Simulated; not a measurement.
CsF (rock salt, space group No. 225), PBEsol (plane waves, PAW): ε∞ = 2.42, cell volume 52.82 Å³. Infrared-active transverse modes:

| ω_TO (cm⁻¹) | oscillator strength S_xx (e²/amu) |
|---|---|
| 114.6 | 0.1069 |

**Question.** Compute the static dielectric constant.

**Answer.** Each mode adds (4.921e7/V) S/ω²: 7.58. So ε0 = 10.0.

**Question.** What LO frequency does the Lyddane–Sachs–Teller relation give?

**Answer.** ω_LO = ω_TO √(ε0/ε∞) = 233 cm⁻¹.

Space group Fm-3m (rock salt). The cell was relaxed with PBEsol under the symmetry of its start; of distortions, only those at the zone centre were tested. Scalar-relativistic: spin–orbit coupling is off unless named, which matters more the heavier the elements.

Potentials: the later of the program's two PAW sets.
